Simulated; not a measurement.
BaClF:
```cif
data_Ba2Cl2F2
_chemical_formula_sum 'Ba2 Cl2 F2'
_space_group_name_H-M_alt 'P4/nmm :1'
_space_group_IT_number 129
_space_group_name_Hall 'P 4ab 2ab -1ab'
_cell_length_a 4.40473
_cell_length_b 4.40473
_cell_length_c 7.24070
_cell_angle_alpha 90.000
_cell_angle_beta 90.000
_cell_angle_gamma 90.000
loop_
_space_group_symop_operation_xyz
  'x, y, z'
  '-y+1/2, x+1/2, z'
  '-x, -y, z'
  'y+1/2, -x+1/2, z'
  'x+1/2, -y+1/2, -z'
  '-y, -x, -z'
  '-x+1/2, y+1/2, -z'
  'y, x, -z'
  '-x+1/2, -y+1/2, -z'
  'y, -x, -z'
  'x+1/2, y+1/2, -z'
  '-y, x, -z'
  '-x, y, z'
  'y+1/2, x+1/2, z'
  'x, -y, z'
  '-y+1/2, -x+1/2, z'
loop_
_atom_site_label
_atom_site_type_symbol
_atom_site_symmetry_multiplicity
_atom_site_Wyckoff_symbol
_atom_site_fract_x
_atom_site_fract_y
_atom_site_fract_z
_atom_site_occupancy
Ba1 Ba 2 c 0.50000 0.00000 0.20391 1
Cl1 Cl 2 c 0.00000 0.50000 0.35050 1
F1 F 2 a 0.00000 0.00000 0.00000 1
```

Relaxed with r²SCAN. The unnamed program at the r²SCAN level (PAW) gives a gap of 5.95 eV.

Problem. What gap does HSE06 give on the same cell (PAW)?

Solution. 6.83 eV, 0.88 eV more. The hybrid was solved on a coarser mesh and at special points; its gap is the smallest among all of these.

Cost on shared cores: the r²SCAN run (SCF on a 6×6×4 mesh, then bands and DOS) roughly 70 core-seconds, the HSE06 run (SCF on 4×4×3, then a few points) around 100 core-seconds (rough); the tasks are unlike.

The workflow started from a Materials Project entry (that database holds measured and hypothetical structures alike); the Crystallography Open Database files this formula in space group No. 129, but the cells were not matched. Its standing as an ambient phase is unchecked. The r²SCAN relaxation kept the symmetry of its start; its stability against distortions is not shown here. Spin–orbit coupling is left out wherever it is not named.

Potentials: the later of the program's two PAW sets.
